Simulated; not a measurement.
BAs (zinc blende, F-43m) at seven volumes, r²SCAN (plane waves, PAW), scaled uniformly. One row is withheld.

| V (Å³/atom) | P (GPa) | gap on the k-mesh (eV) |
|---|---|---|
| 12.454 | 16.07 | 1.27 |
| 12.864 | 9.88 | 1.31 |
| 13.275 | ? | ? |
| 13.685 | 0.00 | 1.37 |
| 14.096 | -3.93 | 1.40 |
| 14.506 | -7.29 | 1.43 |
| 14.917 | -10.18 | 1.46 |

Fit the shown pressures and predict the withheld one.

P = (3/2)B₀(x^(7/2) − x^(5/2))[1 + (3/4)(B′ − 4)(x − 1)] with x = (V₀/V)^(2/3). Least squares on the six rows gives V₀ = 13.685 Å³/atom, B₀ = 141 GPa, B′ = 4.07. At V = 13.275, x = 1.0205 and P = 4.56 GPa. The run itself gave 4.56 GPa.

Do the same for the gap.

A parabola in y = ln(V/V₀) gives E_g = 1.37 + (1.0)y + (0)y² eV; at y = -0.0304 that is 1.34 eV. The run gave 1.34 eV.

The cell was relaxed with r²SCAN under the symmetry of its start; phonons on a q-mesh show no instability. Spin–orbit coupling is left out wherever it is not named.

Potentials: the later of the program's two PAW sets.
